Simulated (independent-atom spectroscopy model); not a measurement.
Angle-resolved photoemission from 2.5 nm CuO on SiC

Model calculation of the angle-resolved photoelectron peak ratio of a uniform film on a substrate, with effective attenuation lengths from TPP-2M inelastic mean free paths (nominal band gaps) corrected for elastic scattering by the single-scattering albedo, Dirac-Hartree-Slater cross sections, magic-angle geometry in the dipole approximation. Angles are from the surface normal. Film CuO (6.26 g/cm³) on SiC (3.21 g/cm³), photon energy 1486.7 eV, peaks Cu 2p3/2 (film) and C 1s (substrate).

Attenuation lengths: 0.936 nm for the film peak in the film, 1.79 nm for the substrate peak in the film and 2.32 nm in the substrate.

The ratio is R = R∞·[1 − exp(−d/(L_f cos θ))]/exp(−d/(L_s cos θ)), with L_f and L_s the first two lengths and R∞ = 6.658 the ratio of the bulk signals, which holds the third.

| emission angle (°) | film/substrate ratio |
| --- | --- |
| 0 | 25.0 |
| 10 | 25.7 |
| 20 | 27.7 |
| 30 | 31.9 |
| 40 | 40.0 |
| 45 | 46.9 |
| 50 | 57.6 |
| 55 | 75.3 |
